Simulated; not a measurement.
MgAl$_{2}$Ge$_{2}$:
```
MgAl2Ge2
1.0
    4.13219     0.00000     0.00000
   -2.06610     3.57858     0.00000
    0.00000     0.00000     6.81400
Mg Al Ge
1 2 2
Direct
  0.00000   0.00000   0.00000
  0.66667   0.33333   0.36930
  0.33333   0.66667   0.63070
  0.66667   0.33333   0.76119
  0.33333   0.66667   0.23881
```

Relaxed with PBE. Special points in fractions of this cell's reciprocal vectors: Γ (0.000, 0.000, 0.000); M (0.500, 0.000, 0.000); K (0.333, 0.333, 0.000); A (0.000, 0.000, 0.500); L (0.500, 0.000, 0.500); H (0.333, 0.333, 0.500).

Problem. List the band energies nearest the Fermi level at these points for plane-wave PAW PBE.

Solution. In eV from the Fermi level; about four levels below and three above (degenerate sets whole), none deeper than 8.9 eV; points with the same levels are listed once.

```
k                    below                above
-  -----------------------  -------------------
Γ        -6.24 -1.19 -1.19       0.12 0.24 0.24
M  -2.91 -2.73 -0.89 -0.18       1.83 2.31 2.59
K  -3.11 -3.11 -2.99 -0.32       4.43 4.43 4.84
A  -0.95 -0.95 -0.13 -0.13  0.71 1.74 2.82 2.82
L  -2.39 -2.15 -1.63 -1.60       0.24 0.43 0.62
H  -4.48 -4.18 -1.33 -1.33       1.13 1.13 2.14
```

Space group P-3m1. The first step of the workflow began from a Materials Project structure, measured or hypothetical; the Crystallography Open Database copy checked does not list it. Its standing as an ambient phase is unchecked. The cell was relaxed with PBE under the symmetry of its start; whether a distortion lowers the energy is not shown. Scalar-relativistic: spin–orbit coupling is off unless named, which matters more the heavier the elements.

Potentials: the later of the program's two PAW sets.
